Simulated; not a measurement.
**TaIn: rattling a relaxed structure**

The structure comes from a proposed guess, relaxed at this level; another structure or a mixture of phases may lie lower.

Level of theory: DFT PBE, scalar-relativistic, plane waves, PAW. Settings: cutoff 420 eV, Γ-centred mesh 10×10×2 on the computed 8-atom cell, Gaussian smearing of 0.10 eV; no spin polarisation.

The cell below (8 atoms, space group P4/nmm (No. 129)) is relaxed within its symmetry.

```
CELL_PARAMETERS angstrom
3.28834 0.00000 0.00000
0.00000 3.28834 0.00000
0.00000 0.00000 16.54475
ATOMIC_POSITIONS crystal
Ta 0.50000 0.00000 0.95110
Ta 0.00000 0.50000 0.04890
Ta 0.50000 0.00000 0.14820
Ta 0.00000 0.50000 0.85180
In 0.00000 0.50000 0.26717
In 0.50000 0.00000 0.73283
In 0.00000 0.50000 0.57927
In 0.50000 0.00000 0.42073
```

For the test it was strained at random (σ = 1.5 % a component), the atoms were moved at random (σ = 0.05 Å), and all was relaxed again on a coarse 6×6×2 mesh (in the run’s order of axes) with 0.20 eV smearing, with no symmetry imposed.

Spin–orbit coupling, which can matter for Ta, is left out.

Problem. Is the structure stable against such a distortion?

Solution. It doesn't return. The energy falls by 8 meV/atom on that mesh, the volume changes by 0.4 %, and the end has space group Pmmn (No. 59) at a loose tolerance. Relaxed again on a 10×10×2 mesh with 0.10 eV smearing, the new structure lies 7 meV/atom below the first (mesh in the axes of the run's cell; the cell below is made exact in the group named). Space group Pmmn (No. 59), orthorhombic, a = 3.275 Å, b = 3.290 Å, c = 16.717 Å. Ta on its first site has 8 Ta at 2.83–2.85 Å, 5 Ta at 3.27–3.29 Å and 1 In at 3.62 Å; around Ta on its second site lie 4 Ta at 2.85 Å, 4 In at 3.04 Å and 5 Ta at 3.27–3.29 Å; around In on its first site lie 4 Ta at 3.04 Å, 6 In at 3.19–3.29 Å and 1 Ta at 3.62 Å; In on its second site has 10 In at 3.19–3.34 Å.

```cif
data_structure
_symmetry_space_group_name_H-M 'Pmmn:1'
_symmetry_Int_Tables_number 59
_cell_length_a 3.2753
_cell_length_b 3.2896
_cell_length_c 16.7172
_cell_angle_alpha 90.000
_cell_angle_beta 90.000
_cell_angle_gamma 90.000
_cell_volume 180.12
loop_
_atom_site_label
_atom_site_type_symbol
_atom_site_symmetry_multiplicity
_atom_site_Wyckoff_symbol
_atom_site_fract_x
_atom_site_fract_y
_atom_site_fract_z
_atom_site_occupancy
Ta1 Ta 2 b 0.50000 0.00000 0.45164 1
Ta2 Ta 2 b 0.50000 0.00000 0.64742 1
In1 In 2 b 0.00000 0.50000 0.76509 1
In2 In 2 a 0.50000 0.50000 0.07174 1
```

Wall time of the runs with 8 atoms in the input, where recorded: PBE single point, 19 s; PBE cell relaxation (3 runs), 6.4 to 20 min each. They ran on one thread of Intel Xeon at 2.5 GHz (Skylake/Cascade Lake). Launch command: `dft run input.yaml --threads 1 --pin off --max-ram 2560MiB --backend cpu --events-out ev --progress --plain --runs-dir out`. The times give a sense of scale, and aren't a controlled comparison. The hosts were shared, and the program was a development build.
